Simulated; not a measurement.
An unnamed-code run. Input:

Unnamed-code input:
```yaml
crystal:
  lattice:
    - [-1.4208483293, 1.4208483293, 1.4208483293]
    - [1.4208483293, -1.4208483293, 1.4208483293]
    - [1.4208483293, 1.4208483293, -1.4208483293]
  atoms:
    - { symbol: Cu, position: [0.0, 0.0, 0.0] }
kpoints:
  mp_grid: { grid: [20, 20, 20] }
  band_path:
    path:
      - [[0.0, 0.0, 0.0], [0.5, -0.5, 0.5], [0.0, 0.0, 0.5], [0.0, 0.0, 0.0], [0.25, 0.25, 0.25], [0.5, -0.5, 0.5]]  # Γ-H-N-Γ-P-H
      - [[0.25, 0.25, 0.25], [0.0, 0.0, 0.5]]  # P-N
    npoints: 18
hamiltonian:
  xc: r2scan
  pseudopotentials: { kind: paw }
scf:
  n_extra_bands: 8
  convergence: { dr2_threshold: 0.0000000001 }
  occupations: { method: gaussian, width: 0.1 }
checkpoint: { write: metal.run }
output:
  forces: true
  stress: true
  eigenvalues: true
  cutoff_correction: 700 eV
  dos:
    e_range: [-15.0, 12.0]
    de: 0.05
    nscf_kmesh: { grid: [31, 31, 31] }
    projected: { site_lists: { cell: [Cu] } }
```

Output (shortened):

```
Pseudopotentials: kind: paw
Pseudopotential: Cu, paw, valence charge 19
Functional definition: r2SCAN
Crystal: 1 atoms, lattice volume = 11.474 Å³
Basis set: ecut = 500 eV, 321 PW (Γ), exchange–correlation on 72×72×72 points (64 copies of the dense FFT grid, shifted against one another)
Bands: 18, of which v1, the nominal top of the filled ones, is band 10 counted from 1 (9 counted from 0)
Symmetry: 48 space group operations
Space group: Im-3m (ITA 229), of the structure as read, at distance tolerance 2.3e-5 Å
k-points: 256 of 8000
PAW frozen core: Cu, regenerated for the run's functional
Initial wavefunctions: pseudopotential atomic-orbital guess
Eigensolver: davidson
Functional: x = r2scan, c = r2scan; τ floored in thin density (d = 2e-4 eV/Å³)
SCF iter   1: F=—  HF=-6631.217603 eV  |F-HF|=—  |Δ(HF+E_count)|=         —  Δρ=3.93e-2  dr2=9.67e-2  dr2_τ=7.31e-4  ethr=1.77e-3  ⟨swp⟩=5.1  Hψ=22715  notcnv=0  defer=79
all-band conjugate gradients solve this SCF's bands
preconditioner: auto → none
SCF iter   2: F=—  HF=-6631.228646 eV  |F-HF|=—  |Δ(HF+E_count)|=   1.10e-2  Δρ=3.88e-2  dr2=9.34e-2  dr2_τ=1.04e-3  ethr=5.09e-4  ⟨swp⟩=2.6  Hψ=9718  notcnv=0  defer=718
SCF iter   3: F=—  HF=-6631.199779 eV  |F-HF|=—  |Δ(HF+E_count)|=   2.89e-2  Δρ=3.73e-3  dr2=8.99e-4  dr2_τ=7.18e-6  ethr=4.92e-4  ⟨swp⟩=2.1  Hψ=6524  notcnv=0  defer=718
SCF iter   4: F=—  HF=-6631.199699 eV  |F-HF|=—  |Δ(HF+E_count)|=   8.02e-5  Δρ=5.57e-4  dr2=2.61e-5  dr2_τ=6.73e-7  ethr=4.73e-6  ⟨swp⟩=1.5  Hψ=5236  notcnv=0  defer=718
SCF iter   5: F=—  HF=-6631.199701 eV  |F-HF|=—  |Δ(HF+E_count)|=   2.56e-6  Δρ=1.52e-4  dr2=1.38e-6  dr2_τ=4.44e-8  ethr=1.38e-7  ⟨swp⟩=1.9  Hψ=4859  notcnv=0  defer=718
SCF iter   6: F=—  HF=-6631.199702 eV  |F-HF|=—  |Δ(HF+E_count)|=   3.81e-7  Δρ=4.01e-5  dr2=1.14e-7  dr2_τ=1.26e-9  ethr=7.25e-9  ⟨swp⟩=2.0  Hψ=5384  notcnv=0  defer=718
SCF iter   7: F=—  HF=-6631.199702 eV  |F-HF|=—  |Δ(HF+E_count)|=   2.36e-8  Δρ=3.58e-6  dr2=7.12e-10  dr2_τ=1.89e-11  ethr=6.02e-10  ⟨swp⟩=2.3  Hψ=4939  notcnv=0  defer=718
SCF iter   8: F=-6631.199702 eV  HF=-6631.199702 eV  |F-HF|=2.73e-12  |Δ(HF+E_count)|=  4.64e-11  Δρ=2.91e-7  dr2=4.75e-12  dr2_τ=3.64e-13  ethr=1.00e-12  ⟨swp⟩=8.6  Hψ=18898  notcnv=0
SCF 1 converged in 8 iterations: F = -6631.199702 eV  dr2 = 4.75e-12
NSCF: frozen V_eff on 110 k-points
NSCF: frozen V_eff on 816 k-points
SCF converged after 8 iterations
Free energy (F): -6631.199702 eV
Harris-Foulkes:  -6631.199702 eV  (|F-HF|=2.73e-12)
Internal energy: -6631.196896 eV  (E = F + TS)
E sigma→0 (E₀):  -6631.198299 eV
Entropy (-TS):   -0.002806 eV (-2.806 meV/atom)
Estimated correction to a cutoff of 700 eV: -0.000824 eV
Fermi energy:    17.191180 eV
--- Per-component energies (eV) ---
  E_band       = -375.981341
  E_kinetic    = 299.962440
  E_local      = -4007.005682  (includes V_loc(G=0)·N_el)
  E_nonlocal   = 395.532775
  E_hartree    = 1771.340597
  E_xc         = -83.888732
  E_vxc        = -124.801310  (∫ρ·V_xc dr)
  E_paw        = -1678.240436  (= ΣΔE_a)
  E_vpaw       = -491.332752  (= ΣTr[D̂ρ^β])
  E_aug_tail   = 0.000155  (compensation charges beyond the density's cutoff)
  E_vtau       = 8.981665  (kinetic-family band-sum trace: ∫τ·v_τ [+ j·A + Jᵃ·Aᵃ] dr)
  E_ewald      = -3328.596905
  E_core_change = -0.301108  (= ΣΔE_core)
  E_smearing   = -0.002806  (= −TS)
  E_closure    =  0.000000  (closes the sum)
  Σ components = -6631.199702   (vs F -6631.199702, Δ=0.00e0)
  [band-id]    e_kinetic+e_local+e_nonlocal+2·e_hartree+e_vxc+e_vpaw+e_augmentation_tail+e_vtau = -375.981514   (vs E_band -375.981341, Δ=-1.74e-4)
--- Forces (eV/Å), atoms counted from 1 ---
  atom   1  Cu     0.00000000     0.00000000     0.00000000
  max |Σ_I F_I| component: 0.0 eV/Å
--- Stress (GPa, compression-positive) ---
       -0.000720       0.000000       0.000000
        0.000000      -0.000720       0.000000
        0.000000       0.000000      -0.000720
  P = ⅓ Tr σ = -0.0007 GPa (-0.007 kbar)
  The stress holds the Pulay correction. Without it, at fixed plane waves, as pw.x and ABINIT print it: P = -0.0931 GPa
  The stress includes an estimate of the error left by incomplete SCF convergence (largest component 0.0002 GPa).
--- Band table (eV; the first three rows and the last of 256) ---
  k-point 0: bands = ["-99.3324", "-55.0841", "-55.0841", "-55.0841", "7.2303", "13.8998", "13.8998", "13.8998", "14.9597", "14.9597", "43.5354", "43.5354", "43.5354", "47.2391", "47.2391", "47.2391", "47.6911", "47.6911"]
  k-point 1: bands = ["-99.3320", "-55.0872", "-55.0852", "-55.0840", "7.3330", "13.8802", "13.8989", "13.9395", "14.9402", "14.9612", "42.3636", "43.2577", "43.2718", "45.8934", "45.9906", "46.1637", "48.2721", "49.1160"]
  k-point 2: bands = ["-99.3307", "-55.0963", "-55.0884", "-55.0839", "7.6383", "13.8234", "13.8923", "14.0559", "14.8906", "14.9659", "39.8674", "42.3115", "42.6748", "44.1278", "45.0369", "45.8298", "49.0773", "50.3066"]
  k-point 255: bands = ["-99.3010", "-55.1799", "-55.1799", "-55.1799", "12.2035", "12.2035", "15.5804", "15.5804", "15.5804", "25.9210", "25.9210", "25.9210", "31.3821", "31.3821", "34.4411", "58.2332", "65.1254", "65.1254"]
  band table: 18 of 18 bands, residual norms ≤ 1.0e-3 eV
```

Cost: around 26 core-seconds (rough) on shared cores.

The start of the workflow was typed in or built on a structure type. It is not the phase usual at ambient conditions (space group No. 225). The cell was relaxed with r²SCAN under the symmetry of its start. At this level the phase is mechanically unstable. The run is not spin-polarised.

Potentials: the later of the program's two PAW sets.

The unnamed code is a plane-wave DFT program.
